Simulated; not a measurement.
AcI (space group P6_3/mmc, from a cell of LaI)

The computed numbers are results of PBE, scalar-relativistic (no spin polarisation) in a plane-wave PAW code at 600 eV, Γ-centred 10×10×4 mesh, 0.05 eV Gaussian smearing; PAW files: the program's generated set soft_2.

```
Ac I
1.0
     4.06414    0.00000    0.00000
    -2.03207    3.51965    0.00000
     0.00000    0.00000   10.52578
Ac I
2 2
Direct
  0.00000 0.00000 0.00000
  0.00000 0.00000 0.50000
  0.33333 0.66667 0.25000
  0.66667 0.33333 0.75000
```

The structure was built from a prototype; whether the compound forms in it isn't claimed.

The cell is relaxed to zero pressure at this level.

The cell has space group P6_3/mmc (read at 0.01 Å). In it the stress is 0.00, 0.00, 0.01, 0.00, 0.00, 0.00 GPa and the largest force component 0.000 eV/Å. Each change below starts from this cell, without further relaxation. Stress is in GPa, positive in compression, in the order xx, yy, zz, yz, xz, xy; energies are counted from the cell above and are free energies with the smearing's entropy, which match forces and stress in a metal.

Q: One atom was moved along a Cartesian axis, and these forces appeared. Which atom, and about how far?
```tsv
atom	Fx (eV/Å)	Fy	Fz
Ac1	0.000	0.000	0.033
Ac2	0.000	0.000	0.030
I3	0.000	0.000	0.000
I4	0.000	0.000	-0.063
```

A: Atom 4 (I) is moved by 0.02 Å along z; the energy changes by 0.6 meV per cell.

Q: What happens when atom 1 (Ac) is moved by 0.05 Å along y?

A: The energy changes by 2.0 meV per cell, and the force on it along the shift is -0.079 eV/Å (−F/u = 1.58 eV/Å²). Stress: 0.01, 0.01, 0.03, 0.01, 0.00, 0.00.
```
atom  Fx (eV/Å)      Fy      Fz
 Ac1      0.000  -0.079   0.000
 Ac2      0.000   0.001   0.000
  I3      0.000   0.040   0.003
  I4      0.000   0.038  -0.003
```
In a harmonic crystal the energy would rise by −½F·u = ½ × 1.58 × 0.05² eV = 2.0 meV, which matches.

Q: A single strain component, atoms carried along, gave the stress 0.02, 0.06, 0.12, -0.77, 0.00, 0.00. Which component, and about how large?

A: An engineering strain of 3 % in yz; the energy changes by 10.8 meV per cell.

Q: What stress follows from an engineering strain of 1 % in yz, atoms carried along?

A: 0.01, 0.01, 0.02, -0.25, 0.00, 0.00 GPa; the energy changes by 1.2 meV per cell.
The change of the stress over the strain gives a clamped-atom stiffness of about 25 GPa for this component.
In a harmonic crystal the energy would rise by V(½Cε² − σ₀ε), with σ₀ the stress of the unstrained cell, = 1.2 meV, which matches.

Spin–orbit coupling, which matters for such heavy elements, is left out.

Time and hardware: 5 timed runs behind this (PBE single point; inputs of 4 atoms) needed 28 to 60 s of wall time each (median 40 s), on 2 threads (processor not recorded). The program was a development build.
